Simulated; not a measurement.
A starting guess for SiB₁₂C₂:

```xyz
15
Lattice="2.8449 1.6425 4.3277 -2.8449 1.6425 4.3277 0.0000 -3.2850 4.3277" Properties=species:S:1:pos:R:3 pbc="T T T"
B     -1.4323    -0.8270     8.3113
B      1.4323     0.8270     4.6720
B      1.4323    -0.8270     8.3113
B     -1.4323     0.8270     4.6720
B      0.0000     1.6539     8.3113
B      0.0000    -1.6539     4.6720
B     -0.9211    -0.5318    11.4975
B      0.9211     0.5318     1.4858
B      0.9211    -0.5318    11.4975
B     -0.9211     0.5318     1.4858
B      0.0000     1.0636    11.4975
B      0.0000    -1.0636     1.4858
C      0.0000     0.0000     8.3165
C      0.0000     0.0000     4.6668
Si     0.0000     0.0000     6.4916
```

### Question
What pressure and largest force component does plane-wave PAW PBE find here?

### Answer
-10.3 GPa and 2.69 eV/Å.

### Question
Cell and atoms are relaxed under the start's symmetry. What changes?

### Answer
The volume shrinks by 3.9 % and the energy changes by -52 meV/atom; space group R-3m. Structure at the end of this first relaxation, on a coarse k-mesh:
```xyz
15
Lattice="2.8235 1.6301 4.2217 -2.8235 1.6301 4.2217 0.0000 -3.2603 4.2217" Properties=species:S:1:pos:R:3 pbc="T T T"
B     -1.3929    -0.8042     8.1706
B      1.3929     0.8042     4.4947
B      1.3929    -0.8042     8.1706
B     -1.3929     0.8042     4.4947
B      0.0000     1.6084     8.1706
B      0.0000    -1.6084     4.4947
B     -0.9067    -0.5235    11.2314
B      0.9067     0.5235     1.4338
B      0.9067    -0.5235    11.2314
B     -0.9067     0.5235     1.4338
B      0.0000     1.0469    11.2314
B      0.0000    -1.0469     1.4338
C      0.0000     0.0000     8.0482
C      0.0000     0.0000     4.6170
Si     0.0000     0.0000     6.3326
```

The start of the workflow was typed in or built on a structure type; neither database checked (COD, Materials Project) lists it. Its standing as an ambient phase is unchecked. The PBE relaxation kept the symmetry of its start; whether a distortion lowers the energy is not shown.

Potentials: the earlier of the program's two PAW sets.
